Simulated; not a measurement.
Relaxed MoP (WC type, space group P-6m2):

```
MoP
1.0
    6.41255     0.00000     0.00000
   -1.60314     2.77671     0.00000
    0.00000     0.00000     3.17380
Mo P
2 2
Direct
  0.00000   0.00000   0.00000
  0.50000   0.00000   0.00000
  0.33333   0.33333   0.50000
  0.83333   0.33333   0.50000
```

In each cell atom 2 (Mo, nearest neighbour P at 2.438 Å; its periodic images, 3.2 Å or more away, move with it) moves by s·(1.000, 0.000, 0.000) (along Cartesian x), the rest being held.

The numbers are results of PBEsol (plane waves to 420 eV, PAW, scalar-relativistic), not measurements. k mesh 13×13×12 (Γ-centred), Fermi-Dirac smearing 0.05 eV. The energy includes the smearing's −TS. With partly filled bands, energies and forces of such displacements shift with the k mesh and the smearing. MoP is run without spin polarisation. MoP was relaxed with its symmetry unable to fall. The zero of ΔE is the undisplaced structure. The last digit holds for this mesh only.

```json
[
 {"s (Å)": "-0.490", "ΔE (meV/cell)": "2022.1"},
 {"s (Å)": "-0.392", "ΔE (meV/cell)": "1305.5"},
 {"s (Å)": "-0.294", "ΔE (meV/cell)": "733.0"},
 {"s (Å)": "-0.196", "ΔE (meV/cell)": "323.8"},
 {"s (Å)": "-0.098", "ΔE (meV/cell)": "80.3"},
 {"s (Å)": "0.000", "ΔE (meV/cell)": "0.0"},
 {"s (Å)": "0.098", "ΔE (meV/cell)": "81.0"},
 {"s (Å)": "0.196", "ΔE (meV/cell)": "323.7"},
 {"s (Å)": "0.294", "ΔE (meV/cell)": "727.3"},
 {"s (Å)": "0.392", "ΔE (meV/cell)": "1290.8"},
 {"s (Å)": "0.490", "ΔE (meV/cell)": "withheld"}
]
```

### Question
Fit a polynomial form (powers 2, 3, 4) to the given rows and predict ΔE at s = 0.490.

### Answer
Least squares on the 10 given rows: ΔE = (8508)·s² + (-92.91)·s³ + (-515.1)·s⁴, in meV/cell with s in Å; root-mean-square residual 2.14 meV/cell. At 0.490 the fit gives 2002.1 meV/cell; the calculation gives 2009.4 meV/cell, so the extrapolation is off by -7.3 (-0.4 %). The quadratic term alone would give 2042.8 meV/cell.

(For displaced atoms, the force is minus the slope of the energy, and its curvature is a force constant, which sets phonon frequencies.)
